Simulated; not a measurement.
A starting guess for B2Ru:

```
CELL_PARAMETERS angstrom
      3.02217     0.00000     0.00000
     -1.51108     2.61727     0.00000
      0.00000     0.00000     3.27229
ATOMIC_POSITIONS crystal
  Ru 0.00000 0.00000 0.00000
  B  0.33333 0.66667 0.50000
  B  0.66667 0.33333 0.50000
```

**Question.** What pressure does the unnamed program at the r²SCAN level (PAW) find here?

**Answer.** -2.8 GPa.

**Question.** Cell and atoms are relaxed under the start's symmetry. What changes?

**Answer.** The volume shrinks by 0.9 % and the energy changes by -1 meV/atom; space group P6/mmm. Structure at the end of this first relaxation, on a coarse k-mesh:
```
CELL_PARAMETERS angstrom
      3.01163     0.00000     0.00000
     -1.50581     2.60814     0.00000
      0.00000     0.00000     3.26409
ATOMIC_POSITIONS crystal
  Ru 0.00000 0.00000 0.00000
  B  0.33333 0.66667 0.50000
  B  0.66667 0.33333 0.50000
```

The cell is a constructed one: a structure type filled with these elements; neither database checked (COD, Materials Project) lists it. COD files the formula under space group No. 59. Its standing as an ambient phase is unchecked. The r²SCAN relaxation kept the symmetry of its start; its stability against distortions is not shown here. The run is not spin-polarised.

Potentials: the earlier of the program's two PAW sets. The files were generated under PBE; for other functionals the program regenerates the frozen cores, and for LDA and PBEsol the local potential too.
